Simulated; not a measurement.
Given:

Cr (simple cubic, Pm-3m), a = b = c = 2.3067 Å, α = β = γ = 90.00°.

This is the PBEsol-relaxed structure.

Q: All from PBEsol (plane waves, PAW), unless another level is named. Predict the bulk modulus (Birch–Murnaghan fit).

A: 208 GPa.

Q: And the elastic constants (relaxed ions, GPa)?

A: C11 = 450, C12 = 89.5, C44 = -127.

A made-up cell: these elements were put on the sites of a structure type; neither database checked (COD, Materials Project) lists it. It is not the phase usual at ambient conditions (space group No. 229). The PBEsol relaxation kept the symmetry of its start. At this level the phase is mechanically unstable. The workflow began spin-polarised and lost its moments. As this level gives no gap, shear constants depend on the k-mesh and smearing (Fermi–Dirac, 0.1 eV here). On the denser mesh and wider smearing of the elastic run this cell carries a stress of 0.5 GPa.

Potentials: the earlier of the program's two PAW sets. The files were generated under PBE; for other functionals the program regenerates the frozen cores, and for LDA and PBEsol the local potential too.
